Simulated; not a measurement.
LiBr:
```
LiBr
1.0
    0.00000     2.65496     2.65496
    2.65496     0.00000     2.65496
    2.65496     2.65496     0.00000
Li Br
1 1
Cartesian
  0.00000   0.00000   0.00000
  2.65496   2.65496   2.65496
```

Cartesian axes are those of the cell as given.

Task: Give the high-frequency dielectric tensor and the Born effective charge tensors of the independent atoms from DFPT, plane-wave PAW LDA.

Result: 
ε∞:
```
3.69  0.00  0.00
0.00  3.69  0.00
0.00  0.00  3.69
```
Z* of atom 1 (Li), rows: field, columns: displacement, in e:
```
1.21  0.00  0.00
0.00  1.21  0.00
0.00  0.00  1.21
```
Z* of atom 2 (Br), rows: field, columns: displacement, in e:
```
-1.21   0.00   0.00
 0.00  -1.21   0.00
 0.00   0.00  -1.21
```

Space group Fm-3m (rock salt). Symmetry was held in the LDA relaxation; phonons on a q-mesh show no instability. Scalar-relativistic: spin–orbit coupling is off unless named, which matters more the heavier the elements.

Potentials: the later of the program's two PAW sets.
